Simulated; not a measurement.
With the unnamed program at the PBEsol level (PAW), Hf in the diamond structure (Fd-3m) relaxes to a = 6.371 Å. Hf has 4 nearest neighbours from 2.76 Å (tetrahedral).

Electronic character: metallic (no gap). Gap from PBEsol with spin–orbit coupling: none (metallic).

An equation-of-state fit gives a bulk modulus of 30.9 GPa. The relaxed-ion elastic constants in GPa are C11 = -34.4, C12 = 62.0, C44 = -295. The highest mode at Γ lies at 63 cm⁻¹.

The start of the workflow was typed in or built on a structure type; neither database checked (COD, Materials Project) lists it. It is not the phase usual at ambient conditions (space group No. 194). The PBEsol relaxation kept the symmetry of its start. At this level the phase is mechanically unstable. The run is not spin-polarised. As this level gives no gap, shear constants depend on the k-mesh and smearing (Fermi–Dirac, 0.1 eV here). As this level gives no gap, phonon frequencies hold no LO–TO term and depend on the k-mesh and smearing (Fermi–Dirac, 0.1 eV here). Spin–orbit coupling is left out wherever it is not named.

Potentials: the earlier of the program's two PAW sets. The files were generated under PBE; for other functionals the program regenerates the frozen cores, and for LDA and PBEsol the local potential too.
